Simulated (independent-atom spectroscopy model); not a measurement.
# CuO: neutron scattering length density

Material: CuO, density 6.31 g/cm³ (nominal value). Computed from tabulated neutron scattering lengths and cross sections; absorption goes as the wavelength, and magnetic scattering is left out.

Input settings:

```yaml
task: "neutron"
elements: ["Cu", "O"]
counts: [1, 1]
density: 6.31   # g/cm^3
wavelength: 2.5   # A
hydrogen: "none present"
```

Wavelength 2.5 Å.

- Scattering length density: 6.46 × 10⁻⁶ Å⁻²
- Critical q: 0.0180 Å⁻¹
- Absorption coefficient: 0.251 cm⁻¹
- Incoherent coefficient: 0.0263 cm⁻¹
- N × coherent cross section (no crystal structure): 0.560 cm⁻¹
- 1/e length, absorption and incoherent: 36.1 mm
- X-ray scattering length density at Cu Kα (rₑNΣf₁, Henke): 47.2 × 10⁻⁶ Å⁻²
